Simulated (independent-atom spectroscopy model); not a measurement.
## Angle-resolved photoemission from 4.1 nm Ni on Si

Simulated: angle-resolved photoelectron peak ratio of a uniform film on a substrate, with effective attenuation lengths from TPP-2M inelastic mean free paths (nominal band gaps) corrected for elastic scattering by the single-scattering albedo, Dirac-Hartree-Slater cross sections, magic-angle geometry in the dipole approximation. Angles are from the surface normal. Film Ni (8.88 g/cm³) on Si (2.33 g/cm³), photon energy 1486.7 eV, peaks Ni 2p3/2 (film) and Si 2s (substrate).

Attenuation lengths: 0.816 nm for the film peak in the film, 1.54 nm for the substrate peak in the film and 2.75 nm in the substrate.

The ratio is R = R∞·[1 − exp(−d/(L_f cos θ))]/exp(−d/(L_s cos θ)), with L_f and L_s the first two lengths and R∞ = 8.019 the ratio of the bulk signals, which holds the third.

| emission angle (°) | film/substrate ratio |
| --- | --- |
| 0 | 114 |
| 10 | 119 |
| 20 | 135 |
| 30 | 172 |
| 40 | 258 |
